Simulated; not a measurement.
MnF2:
```xyz
12
Lattice="4.9406 0.0000 0.0000 0.0000 5.8003 0.0000 0.0000 0.0000 5.3413" Properties=species:S:1:pos:R:3 pbc="T T T"
Mn     2.4703     0.9885     4.0060
Mn     2.4703     4.8118     1.3353
Mn     0.0000     1.9117     1.3353
Mn     0.0000     3.8886     4.0060
F      3.5990     0.6209     0.4249
F      1.3417     5.1794     4.9164
F      3.8120     2.2792     3.0955
F      1.1287     3.5211     2.2457
F      1.1287     2.2792     4.9164
F      3.8120     3.5211     0.4249
F      1.3417     0.6209     2.2457
F      3.5990     5.1794     3.0955
```
The run is spin-polarised; directions of the spins, atom by atom: ↑ ↑ ↓ ↓ 0 0 0 0 0 0 0 0.

Relaxed with r²SCAN.

**Question.** Give the Bader charges and basin volumes of the independent atoms, r²SCAN (plane waves, PAW).

**Answer.** 

```tsv
atom	Bader charge (e)	Bader volume (Å³)
Mn1	+1.64	10.0
F5	-0.82	14.1
```

Space group Pbcn. The first step of the workflow began from a Materials Project structure, measured or hypothetical; the Crystallography Open Database copy checked does not list it. COD files the formula under space group No. 136. Its standing as an ambient phase is unchecked. The cell was relaxed with r²SCAN under the symmetry of its start, as lowered by the spin order; whether a distortion lowers the energy is not shown. The final state is antiferromagnetic, chosen from 4 collinear starts compared on coarse meshes (ties went to the first, and starts can fall back to one state), not a proven ground state. Other orbital occupations within this spin state were not tried. No Hubbard U is applied.

Potentials: the later of the program's two PAW sets.
